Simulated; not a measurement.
A starting guess for CoNiN2:

```
CELL_PARAMETERS angstrom
      1.33849     0.77278     5.62900
     -1.33849     0.77278     5.62900
      0.00000    -1.54555     5.62900
ATOMIC_POSITIONS crystal
  Co 0.50000 0.50000 0.50000
  Ni 0.00000 0.00000 0.00000
  N  0.88776 0.88776 0.88776
  N  0.11224 0.11224 0.11224
```

Spin-polarised; directions of the starting spins, atom by atom: ↑ ↑ 0 0.

What pressure and largest force component does the unnamed program at the PBEsol level (PAW) find here?

19.3 GPa and 4.55 eV/Å.

Cell and atoms are relaxed under the start's symmetry. What changes?

The volume grows by 2.4 % and the energy changes by -171 meV/atom; space group R-3m. Structure at the end of this first relaxation, on a coarse k-mesh:
```
CELL_PARAMETERS angstrom
      1.34525     0.77668     5.70712
     -1.34525     0.77668     5.70712
      0.00000    -1.55337     5.70712
ATOMIC_POSITIONS crystal
  Co 0.50000 0.50000 0.50000
  Ni 0.00000 0.00000 0.00000
  N  0.89626 0.89626 0.89626
  N  0.10374 0.10374 0.10374
```

The start of the workflow was typed in or built on a structure type; neither database checked (COD, Materials Project) lists it. Its standing as an ambient phase is unchecked. The cell was relaxed with PBEsol under the symmetry of its start; its stability against distortions is not shown here. This relaxation began with moments of 3 μB on Co and 2 μB on Ni and ended with only 0.42 μB per cell. Its formation energy is positive at this level, so the cell may be metastable or incomplete. The program gave a warning on the electronic state, which may not be the lowest.

Potentials: the later of the program's two PAW sets.
